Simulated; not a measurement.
A generated cell, not matched to a known phase here, of HfSi: Fm-3m (No. 225), cF8, rock salt type; a = b = c = 5.2956 Å, α = β = γ = 90.00°; Si 4a (0.000, 0.000, 0.000); Hf 4b (0.500, 0.500, 0.500). Calculation: PBEsol (plane waves to 420 eV, PAW, scalar-relativistic). Element references, the lowest calculated here: Hf (P6₃/mmc), Si (Fd-3m).

Total energies (eV/atom, σ → 0; comparable only within this code, potentials and settings):

```json
[
 {"phase": "HfSi (Fm-3m)", "E (eV/atom)": "-8110.363"},
 {"phase": "Hf (P6₃/mmc)", "E (eV/atom)": "-15598.026"},
 {"phase": "Si (Fd-3m)", "E (eV/atom)": "-621.492"}
]
```

Q: What is the formation energy of this Fm-3m form of HfSi from the elements?

A: E_f = -8110.363 − [1 × (-15598.026) + 1 × (-621.492)] / 2 = -0.60 eV/atom (-1.2 eV per formula unit).

A lower structure of this composition may exist.

Static energies, no anion corrections, no zero-point energy. Values are rounded to 0.01 eV/atom. Not shown to be the ambient phase of their composition (a lower form may be missing, and a cell relaxed within its start's symmetry can be a saddle point): HfSi (Fm-3m). Spin-orbit coupling is missing from these energies, which matters for elements this heavy. The compounds carry no spin polarisation.
